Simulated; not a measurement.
Property card for two-dimensional WN4Si2

WN4Si2:
```yaml
crystal:
  lattice:
    - [2.91401, 0.00000, 0.00000]
    - [-1.45700, 2.52361, 0.00000]
    - [0.00000, 0.00000, 40.00000]
  atoms:
    - { symbol: N, position: [0.33333, 0.66667, 0.41234] }
    - { symbol: Si, position: [0.66667, 0.33333, 0.42495] }
    - { symbol: N, position: [0.66667, 0.33333, 0.46864] }
    - { symbol: W, position: [0.00000, 0.00000, 0.50000] }
    - { symbol: N, position: [0.66667, 0.33333, 0.53136] }
    - { symbol: Si, position: [0.66667, 0.33333, 0.57505] }
    - { symbol: N, position: [0.33333, 0.66667, 0.58766] }
```
Free-standing layer in the xy plane with vacuum along z and no interaction between images.

Method: DFT-PBE with PAW potentials. Lattice and atoms are relaxed at this level; other levels are named.

**Structure**

```json
{
 "In-plane lattice": "a = 2.914 Å",
 "distance_between_the_outermost_nuclei": "7.01 Å"
}
```

**Electronic structure**

```json
{
 "band_gap": "2.05 eV (indirect)",
 "valence_band_maximum": "at Γ",
 "conduction_band_minimum": "at K",
 "Ionisation potential (Kohn–Sham)": "5.12 eV",
 "Electron affinity (Kohn–Sham)": "3.07 eV",
 "Electron effective mass, in the valley at K": "0.33 mₑ",
 "Hole effective mass, in the valley at Γ": "1.5 mₑ",
 "Electron effective mass with spin–orbit coupling, in the valley at K": "0.29 mₑ",
 "Hole effective mass with spin–orbit coupling, in the valley at Γ": "1.6 mₑ",
 "Gap with spin–orbit coupling": "2.03 eV"
}
```

Space group P-6m2 (MA2Z4 (prismatic core, outer Z over the empty site)-type). The layer was typed in or built on a layer type; whether it exists free-standing was not checked. Symmetry was held in the PBE relaxation; whether a distortion lowers the energy is not shown. The run is not spin-polarised. Spin–orbit coupling is left out wherever it is not named.

Potentials: the later of the program's two PAW sets.
